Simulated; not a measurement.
Given:

Si:
```
Si
1.0
    2.69608     0.00000     0.00000
   -1.34804     2.33488     0.00000
    0.00000     0.00000     4.43023
Si
2
Direct
  0.33333   0.66667   0.75000
  0.66667   0.33333   0.25000
```

This is the PBEsol-relaxed structure.

**Question.** All from the unnamed program at the PBEsol level (PAW), unless another level is named. Predict the electronic character.

**Answer.** metallic (no gap).

**Question.** Next, the density of states at the Fermi level?

**Answer.** 0.37 states/eV per atom (mean over ±0.08 eV).

Space group P6_3/mmc (hcp (Mg type)). The start of the workflow was typed in or built on a structure type; the Crystallography Open Database copy checked does not list it. It is not the phase usual at ambient conditions (space group No. 227). The cell was relaxed with PBEsol under the symmetry of its start; its stability against distortions is not shown here.

Potentials: the earlier of the program's two PAW sets. The files were generated under PBE; for other functionals the program regenerates the frozen cores, and for LDA and PBEsol the local potential too.
